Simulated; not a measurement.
Al2O3 (corundum, R-3c) at seven volumes, PBE in a plane-wave PAW code, shape and atoms relaxed at each. One row is withheld.

| V (Å³/atom) | P (GPa) | gap on the k-mesh (eV) |
|---|---|---|
| 7.972 | 26.21 | 7.01 |
| 8.235 | 16.13 | 6.60 |
| 8.497 | 7.47 | 6.22 |
| 8.760 | 0.02 | 5.85 |
| 9.023 | ? | ? |
| 9.286 | -11.90 | 5.15 |
| 9.549 | -16.65 | 4.82 |

**Question.** Fit the shown pressures and predict the withheld one.

**Answer.** Third-order Birch–Murnaghan: P = (3/2)B₀(x^(7/2) − x^(5/2))[1 + (3/4)(B′ − 4)(x − 1)] with x = (V₀/V)^(2/3). Least squares on the six rows gives V₀ = 8.761 Å³/atom, B₀ = 229.8 GPa, B′ = 4.02. At V = 9.023, x = 0.9805 and P = -6.38 GPa. The run itself gave -6.39 GPa.

**Question.** Do the same for the gap.

**Answer.** A parabola in y = ln(V/V₀) gives E_g = 5.85 + (-12.1)y + (2)y² eV; at y = 0.0295 that is 5.49 eV. The run gave 5.50 eV.

The cell was relaxed with PBE under the symmetry of its start.

Potentials: the later of the program's two PAW sets.
